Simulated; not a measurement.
MoP (CsCl type), relaxed with PBE (plane waves, PAW): a = b = c = 3.0028 Å, α = β = γ = 90.00°.

```
Property              Value
--------------------  -----
ΔH_f (eV/atom)        -0.37
B₀ by P(V) fit (GPa)    234
```

Q: The same phase is relaxed and computed with PBEsol in the same code. What are the cell and these values now?

A: a = b = c = 2.9743 Å, α = β = γ = 90.00°.

- ΔH_f (eV/atom): -0.48
- B₀ by P(V) fit (GPa): 255

Constructed cells (a structure type filled with these elements, in neither database checked): MoP, CsCl type. All cells were relaxed under the symmetry of their starts (and spin orders); stability against distortions was not tested throughout. Rows with no word on spin ran without spin polarisation. Spin–orbit coupling is left out wherever it is not named.

Potentials: the earlier of the program's two PAW sets. The files were generated under PBE; for other functionals the program regenerates the frozen cores, and for LDA and PBEsol the local potential too.

The program is a plane-wave DFT code.

Formation energies count from the lowest solids of the elements computed at the same level, not from gases.
